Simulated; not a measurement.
LiNbO3 in space group R-3c (No. 167; Li on 6a, Nb on 6b, O on 18e), PBEsol (plane waves, PAW), all energies at zero smearing, with the estimated change up to a 700 eV cutoff added, with one set of potentials and settings (totals compare only within such a set). Cell of 10 atoms (2 Li, 2 Nb, 6 O): -12772.650 eV.

```
element                            reference phase  E (eV/atom)
-------  -----------------------------------------  -----------
Li                      Fm-3m, 1 atoms in the cell    -203.0014
Nb                      Im-3m, 1 atoms in the cell   -4495.4542
O        C2/m, 4 atoms in the cell, spin-polarised    -558.3554
```

Formation energy per atom, worked out: (-12772.650 − 2×(-203.0014) − 2×(-4495.4542) − 6×(-558.3554))/10 = -2.561 eV/atom (-247 kJ per mol of atoms), at 0 K, without zero-point energy or fitted corrections.

The first step of the workflow began from a Materials Project structure, measured or hypothetical; the Crystallography Open Database files this formula in space group No. 167, but the cells were not matched. It is not the phase usual at ambient conditions (space group No. 161). The PBEsol relaxation kept the symmetry of its start; its stability against distortions is not shown here. No spin polarisation was allowed. The references are the lowest solids computed at this level, not always the standard phases (solids in place of the gases).

Potentials: the later of the program's two PAW sets.
